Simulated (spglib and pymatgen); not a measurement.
Simulated powder pattern, Fe Kα, λ = 1.93735 Å (kinematic, ideal powder, no thermal factors, no anomalous dispersion; the 14 strongest lines at most, above 1 %, up to 2θ = 90°):

| 2θ (°) | I/Imax (%) |
|---|---|
| 34.09 | 39 |
| 38.56 | 25 |
| 44.02 | 54 |
| 51.02 | 100 |
| 59.93 | 38 |
| 68.47 | 28 |
| 78.75 | 8.8 |
| 78.87 | 6.7 |
| 79.97 | 18 |
| 81.43 | 14 |
| 82.65 | 3.2 |
| 85.06 | 19 |

Problem. Which structure gives this pattern?
A. TaS2, R3m, hexagonal axes (No. 160), a = b = 3.3376 Å, c = 18.9852 Å, α = β = 90.00°, γ = 120.00°
B. InAs, F-43m (No. 216), a = b = c = 6.1071 Å, α = β = γ = 90.00°
C. TaAs, I4₁md (No. 109), a = b = 3.4436 Å, c = 11.7359 Å, α = β = γ = 90.00°
D. TaS2, P-3m1 (No. 164), a = b = 3.3829 Å, c = 6.1680 Å, α = β = 90.00°, γ = 120.00°

Solution. C, TaAs, I4₁md (No. 109), a = b = 3.4436 Å, c = 11.7359 Å, α = β = γ = 90.00°

Other candidates: TaS2, DFT-relaxed, Materials Project mp-10014; InAs, DFT-relaxed, Materials Project mp-20305; TaS2, DFT-relaxed, Materials Project mp-1690.

Structure: Materials Project mp-1936, relaxed with DFT. By spglib and pymatgen, symprec 0.01 Å.
